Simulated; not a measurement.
# Relaxed lattice of AlInSb₂ against the k-mesh

Method: DFT r2SCAN, scalar-relativistic, plane waves, PAW. Each run relaxes cell and atoms to zero pressure from this start:

```yaml
crystal:
  lattice:
    - [2.27624, 1.31419, 7.40292]
    - [-2.27624, 1.31419, 7.40292]
    - [0.00000, -2.62837, 7.40292]
  atoms:
    - { symbol: Al, position: [0.00029, 0.00029, 0.00029] }
    - { symbol: In, position: [0.49967, 0.49967, 0.49967] }
    - { symbol: Sb, position: [0.87943, 0.87943, 0.87943] }
    - { symbol: Sb, position: [0.37060, 0.37060, 0.37060] }
```

| Property | Result |
| --- | --- |
| plane-wave cutoff | 500 eV |
| occupation rule | Gaussian smearing, 0.02 eV |
| spin treatment | unpolarised |

Lengths are those of the conventional cell, space group R3m.

Problem. Order by relaxed volume, smallest first.
A. 3×3×3
B. 6×6×6
C. 1×1×1

Solution. B (32.21 Å³/atom), A (32.41 Å³/atom), C (48.07 Å³/atom).

| k-mesh | a (Å) | c (Å) | volume (Å³/atom) | gap on mesh (eV) |
| --- | --- | --- | --- | --- |
| 1×1×1 | 5.762 | 20.060 | 48.07 | metal |
| 3×3×3 | 4.545 | 21.739 | 32.41 | 0.87 |
| 6×6×6 | 4.500 | 22.044 | 32.21 | 0.86 |

Cost: 3 runs of about 9.4 core-minutes in all, on Arm Neoverse V1 (shared hosts).